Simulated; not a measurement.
## Energy ranking of TaBiO structures

These are results of DFT PBE, scalar-relativistic, plane waves, PAW, not measurements. All cells share a 420 eV cutoff and Γ-centred k meshes spaced at most about 0.3 Å⁻¹ (about 0.25 or finer for metals, 2π included). Spin is collinear in cells that carry moments; the others ran without spin or lost their moments.

The zero of energy is the elements' standard structures at the same level (O₂ as a molecule); no fitted shifts are applied.

These are static total energies at zero pressure. The comparison covers the computed candidates alone. No dispersion correction is applied, so the spacing and binding between layers, chains or molecules are poorly described (P4/nmm, P3m1), and this can change margins and order among such cells. Spin–orbit coupling, which can matter for Bi and Ta, is left out. The magnetic state reached may not be the lowest.

Invented guesses were relaxed alike, and ends that match in structure, energy and magnetic state were merged. ΔE counts from the first row. Coordination counts O atoms around Bi and Ta (those within 1.25 times the shortest such distance or 1.15 times the sum of covalent radii, 1.27 where that leaves under three; the shortest distance is added where it exceeds 1.18 times the sum of covalent radii). The ends were matched against large subsets of the Crystallography Open Database and the Materials Project, so a missing match doesn't prove that a structure is unreported.

```
#                         reached from  type and space group  atoms  Å³/atom           coordination  ΔE (meV/atom)  gap on mesh (eV)           moments  in databases
1  a cell proposed by chemical analogy      P4/nmm (No. 129)      6     20.2  Ta 4, Bi 4 from 3.6 Å              0              0.00  parallel, 0.2 μB      no match
2                    TiSeS type (P3m1)        P3m1 (No. 156)      3     20.5  Ta 3, Bi 6 from 3.9 Å             56              0.00              none      no match
3  a cell proposed by chemical analogy       P2_1/c (No. 14)     12     20.0  Ta 3, Bi 6 from 3.4 Å             68              0.00              none      no match
4  a cell proposed by chemical analogy         Pnma (No. 62)     12     19.3  Ta 3, Bi 6 from 3.3 Å             85              0.00              none      no match
```

The lowest: Space group P4/nmm (No. 129), tetragonal, a = 3.512 Å, c = 9.813 Å. Around Ta lie 4 O at 2.13 Å, 4 Bi at 3.13 Å and 8 Ta at 3.46–3.51 Å; Bi has 4 Ta at 3.13 Å, 4 Bi at 3.51 Å and 4 O at 3.57 Å; O has 4 Ta at 2.13 Å, 4 O at 2.48 Å, 4 O at 3.51 Å and 4 Bi at 3.57 Å. Its energy over the elements is −0.94 eV/atom. It lies below the elements, which doesn't yet make it stable against other compounds or structures. An observed structure of this formula, if there is one, may be missing.

```
Ta Bi O
1.0
     3.51248    0.00000    0.00000
     0.00000    3.51248    0.00000
     0.00000    0.00000    9.81252
Ta Bi O
2 2 2
Direct
  0.00000 0.50000 0.87696
  0.50000 0.00000 0.12304
  0.50000 0.00000 0.68287
  0.00000 0.50000 0.31713
  0.50000 0.50000 0.00000
  0.00000 0.00000 0.00000
```

The second: Space group P3m1 (No. 156), trigonal, a = 3.203 Å, c = 6.932 Å. Ta is surrounded by 3 O at 2.12 Å, 3 Bi at 3.06 Å and 6 Ta at 3.20 Å; Bi is surrounded by 3 Ta at 3.06 Å and 6 Bi at 3.20 Å; O is surrounded by 3 Ta at 2.12 Å. Counting O atoms around Bi and Ta, the first has Ta 4, Bi 4 from 3.6 Å and the second has Ta 3, Bi 6 from 3.9 Å. Cells relaxed within their symmetry can be saddle points. Some types were kept out of the candidates beforehand, so the set may lack a known form.
